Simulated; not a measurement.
Values for one crystal, relaxed and computed with DFT-r²SCAN with PAW potentials; other levels are named.

```yaml
volume_per_atom: 7.94 Å³
band_gap: 10.34 eV (smallest direct gap 10.34 eV)
Static dielectric constant ε0 (ions relaxed, cell fixed): 8.45
Pressure derivative B′: 4.2
dynamical_stability_on_the_path: stable (no imaginary branch)
Young's modulus: 140 GPa
conduction_band_minimum: at Γ
```

Problem. Pick the material that matches.
(A) PbS, rock salt
(B) LiF, rock salt
(C) TePb, rock salt
(D) YN, rock salt

Solution. B, LiF, rock salt

Space group Fm-3m (rock salt). Symmetry was held in the r²SCAN relaxation.

Potentials: the earlier of the program's two PAW sets.
